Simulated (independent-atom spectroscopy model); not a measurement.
Neutron scattering length density of Tb₄MgCo

Material: Tb₄MgCo, density 7.708 g/cm³ (from a DFT-relaxed cell). Computed from tabulated neutron scattering lengths and cross sections; absorption goes as the wavelength, and magnetic scattering is left out.

Wavelength 1.798 Å.

- Scattering length density: 2.40 × 10⁻⁶ Å⁻²
- Critical q: 0.0110 Å⁻¹
- Absorption coefficient: 0.845 cm⁻¹
- Incoherent coefficient: 0.0316 cm⁻¹
- N × coherent cross section (no crystal structure): 0.205 cm⁻¹
- 1/e length, absorption and incoherent: 11.4 mm
- X-ray scattering length density at Cu Kα (rₑNΣf₁, Henke): 47.3 × 10⁻⁶ Å⁻²
